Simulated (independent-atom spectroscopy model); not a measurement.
## Angle-resolved photoemission from 0.69 nm GaN on InP

Simulated: angle-resolved photoelectron peak ratio of a uniform film on a substrate, with effective attenuation lengths from TPP-2M inelastic mean free paths (nominal band gaps) corrected for elastic scattering by the single-scattering albedo, Dirac-Hartree-Slater cross sections, magic-angle geometry in the dipole approximation. Angles are from the surface normal. Film GaN (6.11 g/cm³) on InP (4.81 g/cm³), photon energy 1486.7 eV, peaks Ga 2p3/2 (film) and In 3d5/2 (substrate).

Attenuation lengths: 0.710 nm for the film peak in the film, 1.62 nm for the substrate peak in the film and 1.98 nm in the substrate.

The ratio is R = R∞·[1 − exp(−d/(L_f cos θ))]/exp(−d/(L_s cos θ)), with L_f and L_s the first two lengths and R∞ = 1.290 the ratio of the bulk signals, which holds the third.

```csv
emission angle (°),film/substrate ratio
0,1.23
10,1.25
20,1.31
30,1.42
40,1.62
45,1.76
50,1.95
55,2.21
```
